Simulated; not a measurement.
CdSiP₂ (chalcopyrite, I-42d) at seven volumes, LDA (plane waves, PAW), shape and atoms relaxed at each. One row is withheld.

| V (Å³/atom) | P (GPa) | gap on the k-mesh (eV) |
|---|---|---|
| 18.566 | 10.24 | 0.94 |
| 19.178 | 6.25 | 1.04 |
| 19.790 | 2.87 | 1.13 |
| 20.402 | 0.00 | 1.20 |
| 21.014 | ? | ? |
| 21.626 | -4.49 | 1.33 |
| 22.238 | -6.23 | 1.37 |

**Question.** Fit the shown pressures and predict the withheld one.

**Answer.** Third-order Birch–Murnaghan: P = (3/2)B₀(x^(7/2) − x^(5/2))[1 + (3/4)(B′ − 4)(x − 1)] with x = (V₀/V)^(2/3). Least squares on the six rows gives V₀ = 20.403 Å³/atom, B₀ = 87.78 GPa, B′ = 4.49. At V = 21.014, x = 0.9805 and P = -2.42 GPa. The run itself gave -2.43 GPa.

**Question.** Do the same for the gap.

**Answer.** A parabola in y = ln(V/V₀) gives E_g = 1.20 + (2.4)y + (-5)y² eV; at y = 0.0295 that is 1.27 eV. The run gave 1.27 eV.

The cell was relaxed with LDA under the symmetry of its start. Spin–orbit coupling is left out wherever it is not named.

Potentials: the later of the program's two PAW sets.
